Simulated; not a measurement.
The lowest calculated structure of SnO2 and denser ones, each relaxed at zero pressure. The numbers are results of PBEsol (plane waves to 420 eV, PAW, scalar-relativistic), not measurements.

```
structure                  E − E(first row) (eV/atom)  V (Å³/atom)
-------------------------  --------------------------  -----------
P4₂/mnm, tP6, rutile type                           0        12.17
Pa-3, cP12                                      0.082        11.13
I4/mcm, tI12                                     0.89        11.14
P2₁/m, mP6                                      0.130        11.51
```

Problem. Estimate from H = E + PV, with the volumes held at these values, the pressure at which each denser structure becomes favourable over the rutile type. Which of these comes first?

Solution. The enthalpies cross at P = ΔE / (−ΔV); 1 eV/Å³ is 160.2 GPa.
- Pa-3, cP12: 0.082 / (12.17 − 11.13) × 160.2 ≈ 13 GPa
- P2₁/m, mP6: 0.130 / (12.17 − 11.51) × 160.2 ≈ 32 GPa (too high for this estimate to mean much)
- I4/mcm, tI12: 0.89 / (12.17 − 11.14) × 160.2 ≈ 140 GPa (too high for this estimate to mean much)

First among these: Pa-3, cP12, near 13 GPa. It is both lower in energy and denser than the other two, so in this estimate they pass the rutile type but never become the most stable. This leaves out the compression of both phases, so the common tangent of the full E(V) curves can lie elsewhere, the more so the higher the pressure; energy differences of these cells are good to about 0.01 eV/atom.

 5 generated cells of layers, chains or molecules, poorly bound without dispersion, are left out. Each run could gain symmetry but not lose that of its start, so entries can be saddle points. From databases, or of a type measured for this composition: P4₂/mnm, tP6, rutile type; the others are generated cells (placed on structure types, drawn at random, substituted or restacked) that were not matched to a known phase here. Static energies at zero pressure. No spin polarisation in the result. Gaps of cells over 8 atoms come from the SCF mesh and high-symmetry points alone.
